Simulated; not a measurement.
Task: Each is relaxed and computed with PBEsol (plane waves, PAW). Which is the only metal?
(A) ZnSnN2, R-3m (Zn on 3a, Sn on 3b, N on 6c)
(B) SnC, zinc blende
(C) SnGe, Pmma (Ge on 2e, Ge on 2f, Sn on 2e, Sn on 2f)
(D) Zn2SnO4, hypothetical normal spinel (Sn on the tetrahedral sites, all Zn on the octahedral sites)

Result: C, SnGe, Pmma (Ge on 2e, Ge on 2f, Sn on 2e, Sn on 2f). SnGe: metal; Zn2SnO4: gap 0.44 eV (direct); ZnSnN2: gap 0.68 eV (indirect); SnC: gap 0.77 eV (direct). The SnGe cell is a diamond-type superlattice, four layers of Ge and four of Sn in turn along c. PBEsol underestimates gaps and all but closes that of germanium itself, so its metal here may really be a semimetal or a semiconductor with a small gap. Real Zn2SnO4 is an inverse spinel, with Zn on the tetrahedral sites and Zn and Sn sharing the octahedral ones, so the gap given here is that of a hypothetical cation order. Typed or built starts, not in the databases checked: SnGe, Pmma (Ge on 2e, Ge on 2f, Sn on 2e, Sn on 2f); ZnSnN2, R-3m (Zn on 3a, Sn on 3b, N on 6c); SnC, zinc blende. Unstable at this level: ZnSnN2, R-3m (Zn on 3a, Sn on 3b, N on 6c). All cells were relaxed under the symmetry of their starts (and spin orders); stability against distortions was not tested throughout. Spin–orbit coupling is left out wherever it is not named.

Potentials: the earlier of the program's two PAW sets. The files were generated under PBE; for other functionals the program regenerates the frozen cores, and for LDA and PBEsol the local potential too.
